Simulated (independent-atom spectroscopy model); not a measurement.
Model calculation of the specular X-ray reflectivity by Parratt recursion with Névot-Croce roughness and Henke factors; no beam divergence or background; θ is the grazing angle of incidence, not 2θ. Photon energy 10000 eV (λ = 1.2398 Å).

Task: A film of GaP lies on Si (density 2.33 g/cm³, roughness 0.82 nm). What thickness, density and surface roughness give this curve?

```tsv
θ (°)	log₁₀ R
0.09	-0.01
0.13	-0.01
0.17	-0.02
0.21	-0.20
0.25	-0.79
0.29	-1.82
0.33	-1.69
0.37	-1.79
0.41	-2.24
0.45	-2.76
0.49	-2.63
0.53	-2.60
0.57	-2.84
0.61	-3.28
0.65	-3.41
0.69	-3.27
0.73	-3.32
0.77	-3.59
0.81	-3.94
0.85	-3.93
0.89	-3.84
0.93	-3.94
0.97	-4.21
1.01	-4.45
1.05	-4.41
1.09	-4.37
1.13	-4.49
1.17	-4.74
1.21	-4.91
1.25	-4.88
1.29	-4.89
1.33	-5.02
1.37	-5.23
1.41	-5.35
1.45	-5.36
1.49	-5.39
1.53	-5.52
1.57	-5.70
1.61	-5.80
1.65	-5.83
1.69	-5.89
1.73	-6.02
1.77	-6.18
1.81	-6.27
1.85	-6.32
1.89	-6.40
1.93	-6.53
1.97	-6.66
2.01	-6.75
2.05	-6.82
```

Result: The curve was made with thickness 18 nm, density 3.94 g/cm³ and roughness 0.55 nm. In a fit the fringe spacing fixes the thickness, the fringe contrast, and the critical angle where the film's is the higher one, the density, and the decay at high angle the roughness. Three successive clear minima on this grid, from 0.81° to 1.21°, give λ/(2Δsin θ) ≈ 18 nm without a refraction correction.
